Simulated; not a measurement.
How far is this Be₂NbP₃ from the hull?

Theory: DFT PBE, scalar-relativistic, plane waves, PAW. All cells share a 420 eV cutoff and Γ-centred k meshes spaced at most about 0.3 Å⁻¹ (about 0.25 or finer for metals, 2π included). No spin polarisation.

Formation energies are uncorrected and refer to the elements' standard structures at the same level. The references include black phosphorus.

These are static total energies at zero pressure. The reference form of P is held partly by dispersion forces, which this level lacks.

The competitors are the elements and 13 reference phases of this chemical system (from databases or known types, among them Be3P2, BeP2, Nb2P, Nb3P, Nb5P3, Nb7P4, NbP, NbP2), relaxed at the same level; other known phases may be missing.

The candidate was reached from: YCo3B2 type (P6/mmm).

```xyz
6
Lattice="5.0804 0.0000 0.0000 -2.5402 4.3998 0.0000 0.0000 0.0000 3.3699" Properties=species:S:1:pos:R:3 pbc="T T T"
Be    0.0000    2.9332    0.0000
Be    2.5402    1.4666    0.0000
Nb    0.0000    0.0000    0.0000
P     2.5402    0.0000    1.6850
P     1.2701    2.1999    1.6850
P    -1.2701    2.1999    1.6850
```

Task: Where does it stand against these competitors?

Result: Not stable. Its formation energy is 0.361 eV/atom. The lowest competing mixture at this composition is this:

| phase | space group | source | share of atoms | ΔE_f (eV/atom) |
| --- | --- | --- | --- | --- |
| Be3P2 | Ia-3 (No. 206) | Materials Project | 0.4167 | -0.251 |
| BeP2 | C2/c (No. 15) | Materials Project | 0.2500 | -0.350 |
| NbP | I4_1md (No. 109) | Materials Project | 0.3333 | -1.039 |

The mixture lies at -0.538 eV/atom, and the candidate lies 0.90 eV/atom above it. The candidate matches no cell in the subsets of the Crystallography Open Database and the Materials Project at hand. The margin is far too high for a likely synthesis.
